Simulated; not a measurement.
Relaxation of a generated cell, Ge placed in the lonsdaleite structure type; 4 atoms in the cell, which starts as P6₃/mmc (No. 194), hP4; a = 3.9280 Å, b = 3.9280 Å, c = 6.5513 Å, α = 90.00°, β = 90.00°, γ = 120.00°. Level of theory: r2SCAN (plane waves to 500 eV, PAW, scalar-relativistic). Γ-centred k-mesh 7×7×4 on the run's cell (coarser than for final values), Fermi–Dirac smearing 0.05 eV. This is the first round of the run.

The optimiser's lines from the output (shortened; P is positive under compression):

```
relax step   1: F+E_penalty+E_count = -17211.50825141 eV  Δ(F+E_penalty+E_count) = +0.000e0 eV  max|allowed force component| = 5.761e-1 eV/Å  Δτ_max = 0.0000 Å  P = +3.385 GPa  Ω = 87.538 Å³  (8 SCF iters, dr2 threshold 1.00e-7 eV, accepted)
relax step   2: F+E_penalty+E_count = -17211.57202489 eV  Δ(F+E_penalty+E_count) = -6.377e-2 eV  max|allowed force component| = 5.118e-2 eV/Å  Δτ_max = 0.0197 Å  P = +0.554 GPa  Ω = 90.476 Å³  (6 SCF iters, dr2 threshold 4.00e-7 eV, accepted)
relax step   3: F+E_penalty+E_count = -17211.57419060 eV  Δ(F+E_penalty+E_count) = -2.166e-3 eV  max|allowed force component| = 2.927e-2 eV/Å  Δτ_max = 0.0030 Å  P = +0.043 GPa  Ω = 91.131 Å³  (6 SCF iters, dr2 threshold 4.00e-7 eV, accepted)
relax step   4: F+E_penalty+E_count = -17211.57455825 eV  Δ(F+E_penalty+E_count) = -3.677e-4 eV  max|allowed force component| = 2.533e-3 eV/Å  Δτ_max = 0.0026 Å  P = -0.008 GPa  Ω = 91.180 Å³  (5 SCF iters, dr2 threshold 2.00e-7 eV, accepted)
relax step   5: F+E_penalty+E_count = -17211.57515360 eV  Δ(F+E_penalty+E_count) = -5.954e-4 eV  max|allowed force component| = 2.543e-3 eV/Å  Δτ_max = 0.0000 Å  P = -0.003 GPa  Ω = 91.180 Å³  stress off target by 5.10e-3 GPa  SCF on the basis re-selected at this cell (its energy is not comparable with the rows above)  (7 SCF iters)
```

From the first to the last row the energy changes by -0.02 eV/atom and the volume by +4.2 %. The last row is marked as not comparable with the walk above it, whose basis was carried along; it does compare with step 1, since both stand on a basis selected at the nominal cutoff for their own cell.

Later rounds, restarted from the end of this one on a renewed k-mesh, logged 4 more steps and released under 0.01 eV/atom more. The final structure after all rounds: P6₃/mmc (No. 194), hP4, AFLOW prototype A_hP4_194_f (as in C); a = 3.9948 Å, b = 3.9948 Å, c = 6.5988 Å, α = 90.00°, β = 90.00°, γ = 120.00°. Between re-selections the logged energies stand on a plane-wave basis carried along with the cell. No spin polarisation in the result.

The run could not lose the symmetry of its start; a randomly shaken copy of 8 atoms returns to this structure.

The relaxed structure here is a generated cell of Ge: the first start was made by placing the elements on the sites of a structure type, and the end was not matched to a known phase here, so it may be hypothetical. Known forms of Ge include space group No. 227.
